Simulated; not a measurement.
Run, Ti₃Tl

input.yaml

```yaml
crystal:
  lattice:
    - [5.277999, 0.0, 0.0]
    - [0.0, 5.277999, 0.0]
    - [0.0, 0.0, 5.277999]
  atoms:
    - { symbol: Tl, position: [0.0, 0.0, 0.0] }
    - { symbol: Tl, position: [0.5, 0.5, 0.5] }
    - { symbol: Ti, position: [0.0, 0.5, 0.25] }
    - { symbol: Ti, position: [0.0, 0.5, 0.75] }
    - { symbol: Ti, position: [0.25, 0.0, 0.5] }
    - { symbol: Ti, position: [0.75, 0.0, 0.5] }
    - { symbol: Ti, position: [0.5, 0.75, 0.0] }
    - { symbol: Ti, position: [0.5, 0.25, 0.0] }
  symmetry: { tolerance: 0.0003 }
kpoints:
  mp_grid: { grid: [7, 7, 7], shift: [0, 0, 0] }
  band_path:
    path:
      - [0.0, 0.0, 0.0]
      - [0.0, 0.5, 0.0]
      - [0.5, 0.5, 0.0]
      - [0.0, 0.0, 0.0]
      - [0.5, 0.5, 0.5]
      - [0.0, 0.5, 0.0]
      - [0.5, 0.5, 0.5]
      - [0.5, 0.5, 0.0]
    npoints: 8
magnetization:
  spin_polarized: false
scf:
  occupations: { method: fermi_dirac }
  lower_state_search: "off"
  max_iter: 200
hamiltonian:
  pseudopotentials: { kind: paw }
  xc: pbe
basis:
  ecutwfc: 420
  fft_grid_basis: typed
output:
  forces: true
  stress: true
  eigenvalues: true
  bader: true
  populations: true
  elf: true
  write_potential: true
  volumetric_format: npy
  dos:
    e_range: [-12, 8]
    de: 0.05
    projected: { site_lists: { Ti: [Ti], Tl: [Tl] } }
checkpoint:
  read: saved_state
```

The saved state is an earlier solution for the same cell, perhaps on another mesh. 

Parts of the output:

```
Free energy (F): -37886.5986 eV
Harris-Foulkes:  -37886.5986 eV  (|F-HF|=1.02e-9)
Internal energy: -37886.2809 eV  (E = F + TS)
E sigma→0 (E₀):  -37886.4397 eV
Entropy (-TS):   -0.3177 eV (-39.709 meV/atom)
Fermi energy:    13.7738 eV
--- Per-component energies (eV) ---
  E_band       = -818.3541
  E_kinetic    = 2308.9287
  E_local      = -6323.4809  (includes V_loc(G=0)·N_el)
  E_nonlocal   = 684.0582
  E_hartree    = 2555.7872
  E_xc         = -1046.1179
  E_vxc        = -1017.1751  (∫ρ·V_xc dr)
  E_paw        = -26621.1346  (= ΣΔE_a)
  E_vpaw       = -1582.2568  (= ΣTr[D̂ρ^β])
  E_aug_tail   = 0.0007  (compensation charges beyond the density's cutoff)
  E_ewald      = -9444.3222
  E_smearing   = -0.3177  (= −TS)
--- Stress (GPa, compression-positive) ---
       -0.5983       0.0000       0.0000
        0.0000      -0.5983       0.0000
        0.0000       0.0000      -0.5983
  P = ⅓ Tr σ = -0.5983 GPa (-5.983 kbar)
--- Löwdin populations: 8 sites ---
  site symbol       q [e]
     0     Tl     14.1784
     1     Tl     14.1784
     2     Ti     11.5102
     3     Ti     11.5102
     4     Ti     11.5102
     5     Ti     11.5102
     6     Ti     11.5102
     7     Ti     11.5102
  spilling = 0.0059 (of n_electrons = 98.0000)
```

Origin: a known structure type with other elements, at an estimated volume, so it need not be a known compound.

Run time: the run behind this (8 atoms in its input) took 59 s (wall time) on one thread (processor not recorded). The program was a development build.
